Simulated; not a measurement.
TiPbO$_{3}$:
```yaml
crystal:
  lattice:
    - [3.83884, 0.00000, 0.00000]
    - [0.00000, 3.83884, 0.00000]
    - [0.00000, 0.00000, 4.78169]
  atoms:
    - { symbol: Pb, position: [0.00000, 0.00000, 0.95738] }
    - { symbol: Ti, position: [0.50000, 0.50000, 0.51633] }
    - { symbol: O, position: [0.50000, 0.50000, 0.15244] }
    - { symbol: O, position: [0.50000, 0.00000, 0.62752] }
    - { symbol: O, position: [0.00000, 0.50000, 0.62752] }
```

Relaxed with PBE.

### Question
Map the valence electron density (e/Å³), cut off at 3 on the plane through (0.000, 0.000, 0.957) spanned by u = [0, 0, 1] and v = [1, 1, 0] in lattice vectors, from PBE in a plane-wave PAW code.

### Answer
x is the fraction of u, y of v (the angle between them is 90°; rows are the nearest grid lines); atoms in the plane: Pb at (0.00, 0.00), Ti at (0.56, 0.50), O at (0.20, 0.50).
```
|9999521000000000000159999|
|9999420000000000000149999|
|9997310000000000000137999|
|4432100000000000000012344|
|2111000000000000000000112|
|0000000000000000000000000|
|0000000000000000000000000|
|0000000000000000000000000|
|0001111000001111000000000|
|0136997421269999510000000|
|0259999843599999941000000|
|1389999954799999961000001|
|1389999954799999961000001|
|0259999843599999941000000|
|0136997421269999510000000|
|0001111000001111000000000|
|0000000000000000000000000|
|0000000000000000000000000|
|0000000000000000000000000|
|2111000000000000000000112|
|4432100000000000000012344|
|9997310000000000000137999|
|9999420000000000000149999|
|9999521000000000000159999|
```
Scale: ten equal steps from 0.019 (start of '0') to 3.00 (end of '9'), in the order '0123456789'; x runs from 0.000 to 1.00, y from 0.000 (bottom) to 1.00 (top).

The density is the valence pseudo-density with augmentation charge, so density and ELF within about 1 Å of a nucleus are not all-electron values.

Space group P4mm. Its axis ratio c/a = 1.25 departs by over 6 % from that of the usual cell of this phase: another minimum, or an error of the functional. The cell was relaxed with PBE under the symmetry of its start; phonons on a q-mesh show no instability. The run is not spin-polarised. Scalar-relativistic: spin–orbit coupling is off unless named, which matters more the heavier the elements.

Potentials: the later of the program's two PAW sets.
